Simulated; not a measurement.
Is this ZnCd2Te2S stable against decomposition?

Computed with DFT PBE, scalar-relativistic, plane waves, PAW. All cells share a 420 eV cutoff and Γ-centred k meshes spaced at most about 0.3 Å⁻¹ (about 0.25 or finer for metals, 2π included). No spin polarisation.

The zero of energy is the elements' standard structures at the same level; no fitted shifts are applied.

Temperature and zero-point effects are left out. Spin–orbit coupling, which can matter for Te, is left out. The reference forms of S and Te are held partly by dispersion forces, which this level lacks.

The competitors are the elements and 15 reference phases of this chemical system (from databases or known types, among them Cd2S, Cd2TeS, CdS, CdS2, CdTe, CdTe2, Zn3Cd, Zn3CdS4), relaxed at the same level; other known phases may be missing.

The candidate was reached from: random cell.

Space group P4/mmm (No. 123). a = 5.963 Å, b = 5.963 Å, c = 5.451 Å, α = 90.00°, β = 90.00°, γ = 90.00°
| atom | site | symmetry | x | y | z |
| --- | --- | --- | --- | --- | --- |
| Zn | 1c | 4/mmm | 0.5000 | 0.5000 | 0.0000 |
| Cd | 2e | mmm. | 0.0000 | 0.5000 | 0.5000 |
| Te | 1d | 4/mmm | 0.5000 | 0.5000 | 0.5000 |
| Te | 1b | 4/mmm | 0.0000 | 0.0000 | 0.5000 |
| S | 1a | 4/mmm | 0.0000 | 0.0000 | 0.0000 |

Task: Where does it stand against these competitors?

Result: Not stable. Its formation energy is 0.149 eV/atom. The lowest competing mixture at this composition is this:

```
phase      space group  source  share of atoms  ΔE_f (eV/atom)
 CdTe  F-43m (No. 216)     COD          0.6667          -0.464
  ZnS  F-43m (No. 216)     COD          0.3333          -0.822
```

The mixture lies at -0.583 eV/atom, and the candidate lies 0.73 eV/atom above it. The candidate matches no cell in the subsets of the Crystallography Open Database and the Materials Project at hand. A phase this far over the hull is unlikely to be made.
